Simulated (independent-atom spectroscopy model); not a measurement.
# Ion backscattering of Sc₃As₂

Material: Sc₃As₂, density 4.602 g/cm³ (from a DFT-relaxed cell). Calculated for a thin film: kinematic factor at the mean atomic weight, Rutherford cross section in the laboratory frame with L'Ecuyer screening, area = atoms × cross section. Energy loss, isotope splitting and nuclear resonances are left out, resolution is ideal, and atoms about as light as the ion give no peak.

Conditions: 3 MeV ⁷Li ions, scattering angle 150°.

```
energy (keV)  assignment  relative intensity  kinematic factor  cross section (b/sr)
        1667          Sc                59.2            0.5557                 0.627
        2113          As               100.0            0.7043                  1.59
```
